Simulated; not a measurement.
CeMg in space group P4/mmm (No. 123; Mg on 1b, Ce on 1c), plane-wave PAW PBE, all energies at zero smearing, with the estimated change up to a 700 eV cutoff added, with one set of potentials and settings (totals compare only within such a set). Cell of 4 atoms (2 Mg, 2 Ce): -16998.519 eV.

```tsv
element	reference phase	E (eV/atom)
Mg	P6_3/mmc, 2 atoms in the cell	-1923.8026
Ce	Fm-3m, 1 atoms in the cell	-6575.5970
```

Formation energy per atom, worked out: (-16998.519 − 2×(-1923.8026) − 2×(-6575.5970))/4 = 0.070 eV/atom (7 kJ per mol of atoms), at 0 K, without zero-point energy or fitted corrections.

The workflow started from an entry of the Crystallography Open Database (COD); the relaxed space group is not among those it files for this formula. COD files the formula under space group No. 221, so this cell is another polymorph or a model. Whether it is the stable phase at ambient conditions was not checked. Symmetry was held in the PBE relaxation, as lowered by the spin order; its stability against distortions is not shown here. Magnetic state: antiferromagnetic, chosen from 3 collinear starts compared on coarse meshes (ties went to the first, and starts can fall back to one state), not a proven ground state. The 4f shell is in the valence, and the state reached may lie above the lowest one. No Hubbard U is applied. The references are the lowest solids computed at this level, not always the standard phases. Scalar-relativistic: spin–orbit coupling is off unless named, which matters more the heavier the elements.

Potentials: the later of the program's two PAW sets.
